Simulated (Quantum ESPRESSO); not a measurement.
Field gradients of CaSnF₆ from the PAW reconstruction of the field gradient on a scalar-relativistic PBE ground state (a modified build of Quantum ESPRESSO, JTH datasets). The input of pw.x:

```
&CONTROL
  calculation = 'scf'
  prefix = 'x'
  pseudo_dir = './pseudo'
  outdir = './out'
  tprnfor = .true.
/
&SYSTEM
  ibrav = 0
  nat = 8
  ntyp = 3
  ecutwfc = 45
  ecutrho = 180
  occupations = 'fixed'
  nbnd = 37
/
&ELECTRONS
  conv_thr = 1e-11
/
ATOMIC_SPECIES
Ca 40.078 Ca.GGA_PBE-JTH.UPF
Sn 118.710 Sn.GGA_PBE-JTH.UPF
F 18.998 F.GGA_PBE-JTH.UPF
CELL_PARAMETERS angstrom
    0.000000000000     4.218925000000     4.218925000000
    4.218925000000     0.000000000000     4.218925000000
    4.218925000000     4.218925000000     0.000000000000
ATOMIC_POSITIONS crystal
Ca     0.000000000000     0.000000000000     0.000000000000
Sn     0.500000000000     0.500000000000     0.500000000000
F      0.733940000000     0.733940000000     0.266060000000
F      0.266060000000     0.266060000000     0.733940000000
F      0.266060000000     0.733940000000     0.733940000000
F      0.733940000000     0.266060000000     0.266060000000
F      0.733940000000     0.266060000000     0.733940000000
F      0.266060000000     0.733940000000     0.266060000000
K_POINTS automatic
5 5 5 0 0 0
```
Geometry: a computed entry of the Materials Project; it was not checked against measured cells. It is CaSnF6 in Fm-3m; whether this form has been observed was not checked. Stability against distortions was not tested. Forces on the atoms reach 0.20 eV/Å at this level.

Vzz is the sum of three terms, each taken along its main axis: the smooth valence density, the ions (nucleus and frozen core) with the augmentation charges of all other spheres, and the all-electron minus smooth density in the atom's own sphere. The split hangs on the datasets.  Cores are frozen. Against all-electron runs on small test molecules, this scheme's |Vzz| missed by −6 to +4 % (−29 % in KF) on F.

| site | smooth valence density | ions and other spheres | own sphere | Vzz (a.u.) |
|---|---|---|---|---|
| F (atoms 3, 4, 5, 6, 7, 8) | -0.383 | 0.624 | ___ | ___ |

Task: Fill in the missing entries.

Result: 
- F (atoms 3, 4, 5, 6, 7, 8), own sphere: 1.085
- F (atoms 3, 4, 5, 6, 7, 8), Vzz (a.u.): 1.326
